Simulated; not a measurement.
Input:

Input:
```yaml
crystal:
  lattice:
    - [2.9877732915, 1.7249917141, 2.4035737354]
    - [-2.9877732915, 1.7249917141, 2.4035737354]
    - [0.0, -3.4499834282, 2.4035737354]
  atoms:
    - { symbol: Ni, position: [0.2472428074, 0.7527571926, 0.0] }
    - { symbol: Ni, position: [0.0, 0.2472428074, 0.7527571926] }
    - { symbol: Ni, position: [0.7527571926, 0.0, 0.2472428074] }
    - { symbol: Se, position: [0.2571836505, 0.2571836505, 0.2571836505] }
    - { symbol: Se, position: [0.7428163495, 0.7428163495, 0.7428163495] }
kpoints:
  mp_grid: { grid: [10, 10, 10] }
hamiltonian:
  xc: r2scan
  pseudopotentials: { kind: paw }
scf:
  occupations: { method: gaussian, width: 0.05 }
relax:
  f_tol: 0.01
  max_steps: 60
  cell: { stress_tol: 0.015 }
output: { eigenvalues: true }
```

Output (shortened):

```
Pseudopotential: Ni, paw, valence charge 18
Pseudopotential: Se, paw, valence charge 16
Functional definition: r2SCAN
Crystal: 5 atoms, lattice volume = 74.326 Å³
Basis set: ecut = 500 eV, 1899 PW (Γ), exchange–correlation on 128×128×128 points (64 copies of the dense FFT grid, shifted against one another)
Bands: 52, of which v1, the nominal top of the filled ones, is band 43 counted from 1 (42 counted from 0)
Symmetry: 6 space group operations
Space group: R32 (ITA 155), of the structure as read, at distance tolerance 4.2e-5 Å
k-points: 116 of 1000 (time reversal used)
SCF iter   1: F=—  HF=-28493.363930 eV  |F-HF|=—  |Δ(HF+E_count)|=         —  Δρ=2.11e-2  dr2=2.38e-1  dr2_τ=1.35e-1  ethr=1.77e-3  ⟨swp⟩=6.1  Hψ=21872  notcnv=0  defer=9
preconditioner: auto → LDOS
SCF iter   2: F=—  HF=-28493.577389 eV  |F-HF|=—  |Δ(HF+E_count)|=   2.13e-1  Δρ=1.05e-2  dr2=3.91e-2  dr2_τ=8.93e-4  ethr=2.76e-4  ⟨swp⟩=3.0  Hψ=12075  notcnv=0  defer=326
SCF iter   3: F=—  HF=-28493.576305 eV  |F-HF|=—  |Δ(HF+E_count)|=   1.08e-3  Δρ=1.04e-2  dr2=4.61e-2  dr2_τ=1.20e-4  ethr=4.54e-5  ⟨swp⟩=2.3  Hψ=11467  notcnv=0  defer=326
SCF iter   4: F=—  HF=-28493.568754 eV  |F-HF|=—  |Δ(HF+E_count)|=   7.55e-3  Δρ=3.71e-3  dr2=5.97e-3  dr2_τ=8.22e-5  ethr=4.54e-5  ⟨swp⟩=2.0  Hψ=7863  notcnv=0  defer=326
SCF iter   5: F=—  HF=-28493.567706 eV  |F-HF|=—  |Δ(HF+E_count)|=   1.05e-3  Δρ=8.40e-4  dr2=3.22e-4  dr2_τ=3.33e-6  ethr=6.94e-6  ⟨swp⟩=2.1  Hψ=7929  notcnv=0  defer=326
SCF iter   6: F=—  HF=-28493.567667 eV  |F-HF|=—  |Δ(HF+E_count)|=   3.92e-5  Δρ=9.16e-5  dr2=4.72e-6  dr2_τ=8.86e-8  ethr=3.74e-7  ⟨swp⟩=2.0  Hψ=8028  notcnv=0  defer=326
SCF iter   7: F=—  HF=-28493.567659 eV  |F-HF|=—  |Δ(HF+E_count)|=   7.73e-6  Δρ=8.44e-6  dr2=7.48e-8  dr2_τ=5.51e-9  ethr=1.16e-10  ⟨swp⟩=9.2  Hψ=35896  notcnv=0
SCF iter   8: F=-28493.567659 eV  HF=-28493.567659 eV  |F-HF|=2.76e-9  |Δ(HF+E_count)|=   1.87e-9  Δρ=3.83e-6  dr2=6.54e-9  dr2_τ=3.33e-10  ethr=8.70e-11  ⟨swp⟩=3.0  Hψ=21877  notcnv=0
SCF 1 converged in 8 iterations: F = -28493.567659 eV  dr2 = 6.54e-9
relax step   1: F+E_penalty+E_count = -28493.56765891 eV  Δ(F+E_penalty+E_count) = +0.000e0 eV  max|allowed force component| = 1.529e-2 eV/Å  Δτ_max = 0.0000 Å  P = +0.000 GPa  Ω = 74.326 Å³  (8 SCF iters, dr2 threshold 1.00e-7 eV, accepted)
Crystal: 5 atoms, lattice volume = 74.311 Å³
iter 1 solved again at ethr=1.89e-8 eV; its pass at ethr=3.10e-3 eV (dr2=1.63e-5 eV) is discarded
SCF iter   1: F=—  HF=-28493.567685 eV  |F-HF|=—  |Δ(HF+E_count)|=         —  Δρ=1.52e-4  dr2=1.65e-5  dr2_τ=3.03e-5  ethr=1.89e-8  ⟨swp⟩=2.0  Hψ=24020  notcnv=0
preconditioner: auto → LDOS
SCF iter   2: F=—  HF=-28493.567714 eV  |F-HF|=—  |Δ(HF+E_count)|=   2.97e-5  Δρ=9.79e-5  dr2=1.03e-5  dr2_τ=2.50e-7  ethr=1.89e-8  ⟨swp⟩=2.0  Hψ=10454  notcnv=0
SCF iter   3: F=—  HF=-28493.567711 eV  |F-HF|=—  |Δ(HF+E_count)|=   3.51e-6  Δρ=2.71e-5  dr2=3.48e-7  dr2_τ=5.63e-9  ethr=1.20e-8  ⟨swp⟩=2.0  Hψ=8331  notcnv=0
SCF iter   4: F=—  HF=-28493.567711 eV  |F-HF|=—  |Δ(HF+E_count)|=   3.48e-8  Δρ=1.55e-5  dr2=1.04e-7  dr2_τ=1.39e-9  ethr=4.05e-10  ⟨swp⟩=2.1  Hψ=10413  notcnv=0
SCF iter   5: F=-28493.567711 eV  HF=-28493.567711 eV  |F-HF|=2.85e-9  |Δ(HF+E_count)|=  3.46e-10  Δρ=3.60e-6  dr2=8.02e-9  dr2_τ=1.83e-10  ethr=2.45e-11  ⟨swp⟩=4.0  Hψ=24717  notcnv=0
SCF 2 converged in 5 iterations: F = -28493.567711 eV  dr2 = 8.02e-9
relax step   2: F+E_penalty+E_count = -28493.56771067 eV  Δ(F+E_penalty+E_count) = -5.176e-5 eV  max|allowed force component| = 9.238e-3 eV/Å  Δτ_max = 0.0009 Å  P = +0.005 GPa  Ω = 74.311 Å³  energy of the carried Pulay correction = +1.090e-5 eV  (5 SCF …
Crystal: 5 atoms, lattice volume = 74.312 Å³
iter 1 solved again at ethr=3.96e-8 eV; its pass at ethr=3.10e-3 eV (dr2=3.41e-5 eV) is discarded
SCF iter   1: F=—  HF=-28493.567698 eV  |F-HF|=—  |Δ(HF+E_count)|=         —  Δρ=1.88e-4  dr2=3.22e-5  dr2_τ=6.06e-5  ethr=3.96e-8  ⟨swp⟩=2.0  Hψ=23993  notcnv=0
preconditioner: auto → LDOS
SCF iter   2: F=—  HF=-28493.567750 eV  |F-HF|=—  |Δ(HF+E_count)|=   5.20e-5  Δρ=1.69e-4  dr2=4.94e-5  dr2_τ=9.58e-7  ethr=3.74e-8  ⟨swp⟩=2.0  Hψ=10514  notcnv=0
SCF iter   3: F=—  HF=-28493.567732 eV  |F-HF|=—  |Δ(HF+E_count)|=   1.86e-5  Δρ=4.12e-5  dr2=2.01e-6  dr2_τ=1.15e-8  ethr=3.74e-8  ⟨swp⟩=2.0  Hψ=8244  notcnv=0
SCF iter   4: F=—  HF=-28493.567723 eV  |F-HF|=—  |Δ(HF+E_count)|=   8.72e-6  Δρ=2.27e-5  dr2=2.26e-7  dr2_τ=2.32e-9  ethr=2.33e-9  ⟨swp⟩=2.0  Hψ=8244  notcnv=0
SCF iter   5: F=—  HF=-28493.567723 eV  |F-HF|=—  |Δ(HF+E_count)|=   3.16e-9  Δρ=5.97e-6  dr2=1.39e-8  dr2_τ=4.38e-10  ethr=2.63e-10  ⟨swp⟩=2.0  Hψ=10987  notcnv=0
SCF iter   6: F=-28493.567723 eV  HF=-28493.567723 eV  |F-HF|=7.49e-10  |Δ(HF+E_count)|=   2.51e-9  Δρ=1.46e-6  dr2=1.12e-9  dr2_τ=1.76e-11  ethr=2.54e-12  ⟨swp⟩=5.0  Hψ=26472  notcnv=0
SCF 3 converged in 6 iterations: F = -28493.567723 eV  dr2 = 1.12e-9
relax step   3: F+E_penalty+E_count = -28493.56772318 eV  Δ(F+E_penalty+E_count) = -1.251e-5 eV  max|allowed force component| = 1.859e-3 eV/Å  Δτ_max = 0.0006 Å  P = -0.005 GPa  Ω = 74.312 Å³  energy of the carried Pulay correction = +9.784e-6 eV  (6 SCF …
Crystal: 5 atoms, lattice volume = 74.312 Å³
iter 1 solved again at ethr=8.04e-8 eV; its pass at ethr=3.10e-3 eV (dr2=6.91e-5 eV) is discarded
SCF iter   1: F=—  HF=-28493.567707 eV  |F-HF|=—  |Δ(HF+E_count)|=         —  Δρ=4.29e-5  dr2=2.59e-8  dr2_τ=1.86e-9  ethr=8.04e-8  ⟨swp⟩=3.5  Hψ=38878  notcnv=0
preconditioner: auto → LDOS
SCF iter   2: F=—  HF=-28493.567709 eV  |F-HF|=—  |Δ(HF+E_count)|=   2.17e-6  Δρ=3.64e-6  dr2=6.82e-9  dr2_τ=8.56e-11  ethr=3.01e-11  ⟨swp⟩=3.0  Hψ=14813  notcnv=0
SCF iter   3: F=—  HF=-28493.567709 eV  |F-HF|=—  |Δ(HF+E_count)|=  4.04e-10  Δρ=4.82e-6  dr2=1.04e-8  dr2_τ=8.33e-11  ethr=7.94e-12  ⟨swp⟩=2.0  Hψ=10700  notcnv=0
SCF iter   4: F=—  HF=-28493.567709 eV  |F-HF|=—  |Δ(HF+E_count)|=   1.98e-9  Δρ=7.50e-7  dr2=3.20e-10  dr2_τ=1.11e-11  ethr=7.94e-12  ⟨swp⟩=2.0  Hψ=8031  notcnv=0
SCF iter   5: F=—  HF=-28493.567709 eV  |F-HF|=—  |Δ(HF+E_count)|=  8.00e-11  Δρ=2.28e-7  dr2=2.32e-11  dr2_τ=3.29e-13  ethr=1.00e-12  ⟨swp⟩=2.4  Hψ=7195  notcnv=0
SCF iter   6: F=-28493.567709 eV  HF=-28493.567709 eV  |F-HF|=1.46e-11  |Δ(HF+E_count)|=  7.28e-12  Δρ=3.93e-8  dr2=6.58e-13  dr2_τ=2.74e-14  ethr=1.00e-12  ⟨swp⟩=6.0  Hψ=29221  notcnv=0
SCF 4 converged in 6 iterations: F = -28493.567709 eV  dr2 = 6.58e-13
relax step   4: F+E_penalty+E_count = -28493.56770939 eV  Δ(F+E_penalty+E_count) = +1.379e-5 eV  max|allowed force component| = 1.850e-3 eV/Å  Δτ_max = 0.0000 Å  P = -0.005 GPa  Ω = 74.312 Å³  stress off target by 4.94e-3 GPa  SCF on the basis re-selected at …
basis re-selected at this cell: Δ(F+E_penalty+E_count) = +1.379e-5 eV, ΔP =  0.000 GPa vs the last step
the relaxation is at rest under the 6 symmetry operations that the run kept from its start: a minimum is not shown …
SCF converged after 6 iterations
Free energy (F): -28493.567709 eV
Harris-Foulkes:  -28493.567709 eV  (|F-HF|=1.46e-11)
Internal energy: -28493.564840 eV  (E = F + TS)
E sigma→0 (E₀):  -28493.566275 eV
Entropy (-TS):   -0.002870 eV (-0.574 meV/atom)
Fermi energy:    14.159900 eV
--- Per-component energies (eV) ---
  E_band       = -1772.535506
  E_kinetic    = 1092.332240
  E_local      = -16780.907501  (includes V_loc(G=0)·N_el)
  E_nonlocal   = 754.243681
  E_hartree    = 7496.169432
  E_xc         = -432.179950
  E_vxc        = -560.960551  (∫ρ·V_xc dr)
  E_paw        = -8803.191521  (= ΣΔE_a)
  E_vpaw       = -1305.473327  (= ΣTr[D̂ρ^β])
  E_aug_tail   = 0.000268  (compensation charges beyond the density's cutoff)
  E_vtau       = 35.890926  (kinetic-family band-sum trace: ∫τ·v_τ [+ j·A + Jᵃ·Aᵃ] dr)
  E_ewald      = -11815.601742
  E_core_change = -4.429746  (= ΣΔE_core)
  E_smearing   = -0.002870  (= −TS)
  E_closure    =  0.000000  (closes the sum)
  Σ components = -28493.567709   (vs F -28493.567709, Δ=0.00e0)
  [band-id]    e_kinetic+e_local+e_nonlocal+2·e_hartree+e_vxc+e_vpaw+e_augmentation_tail+e_vtau = -1772.535401   (vs E_band -1772.535506, Δ=1.05e-4)
--- Forces (eV/Å), atoms counted from 1 ---
  atom   1  Ni     0.00185015     0.00000000     0.00000000
  atom   2  Ni    -0.00092508     0.00160228     0.00000000
  atom   3  Ni    -0.00092508    -0.00160228     0.00000000
  atom   4  Se     0.00000000     0.00000000    -0.00092319
  atom   5  Se     0.00000000     0.00000000     0.00092319
  max |Σ_I F_I| component: 2.27e-16 eV/Å
--- Stress (GPa, compression-positive) ---
       -0.004941       0.000000       0.000000
        0.000000      -0.004941       0.000000
        0.000000       0.000000      -0.004297
  P = ⅓ Tr σ = -0.0047 GPa (-0.047 kbar)
--- Band table (eV; the first three rows and the last of 116) ---
  k-point 0: bands = ["-92.6586", "-92.6465", "-92.6465", "-51.7283", "-51.7283", "-51.7037", "-51.6679", "-51.6447", "-51.6447", "-51.4328", "-51.4328", "-51.4124", "-35.5387", "-35.5371", "-35.5352", "-35.5352", "-35.5348", "-35.5348", "-35.5248", …
  k-point 1: bands = ["-92.6585", "-92.6473", "-92.6458", "-51.7343", "-51.7215", "-51.7037", "-51.6686", "-51.6453", "-51.6443", "-51.4331", "-51.4323", "-51.4125", "-35.5387", "-35.5372", "-35.5352", "-35.5352", "-35.5348", "-35.5348", "-35.5248", …
  k-point 2: bands = ["-92.6580", "-92.6483", "-92.6454", "-51.7392", "-51.7146", "-51.7032", "-51.6707", "-51.6460", "-51.6443", "-51.4333", "-51.4316", "-51.4127", "-35.5386", "-35.5373", "-35.5352", "-35.5352", "-35.5348", "-35.5348", "-35.5248", …
  k-point 115: bands = ["-92.6505", "-92.6505", "-92.6505", "-51.7495", "-51.7003", "-51.6855", "-51.6855", "-51.6504", "-51.6504", "-51.4292", "-51.4292", "-51.4163", "-35.5385", "-35.5383", "-35.5349", "-35.5349", "-35.5347", "-35.5347", "-35.5248", …
--- Relaxed structure (3 steps of the walk, 3 accepted, 1 SCFs on fresh bases) ---
  F+E_penalty+E_count = -28493.56770939 eV   max|allowed force component| = 1.850e-3 eV/Å   (the final SCF, on the basis selected at the relaxed cell)
  cell:  # Å, volume = 74.3122 Å³
    - [2.9887474696615723, 1.7255541561489216, 2.401545865460656]
    - [-2.9887474696615723, 1.7255541561489216, 2.401545865460656]
    - [0.0, -3.4511083122978436, 2.401545865460656]
  atoms:
    - { symbol: Ni, position: [0.24739227860579424, 0.7526077213942055, 5.551115123125783e-17] }
    - { symbol: Ni, position: [5.551115123125783e-17, 0.24739227860579432, 0.7526077213942055] }
    - { symbol: Ni, position: [0.7526077213942056, 0.0, 0.24739227860579432] }
    - { symbol: Se, position: [0.25731525155628854, 0.25731525155628854, 0.2573152515562885] }
    - { symbol: Se, position: [0.7426847484437112, 0.7426847484437112, 0.7426847484437112] }
```

Cost: very roughly 6 core-minutes on shared cores.

The workflow started from a Materials Project entry (that database holds measured and hypothetical structures alike); the Crystallography Open Database files this formula in space group No. 155, but the cells were not matched. Whether it is the stable phase at ambient conditions was not checked. Symmetry was held in the r²SCAN relaxation; whether a distortion lowers the energy is not shown. The run is not spin-polarised. Spin–orbit coupling is left out wherever it is not named.

Potentials: the later of the program's two PAW sets.

The program is a plane-wave DFT code.
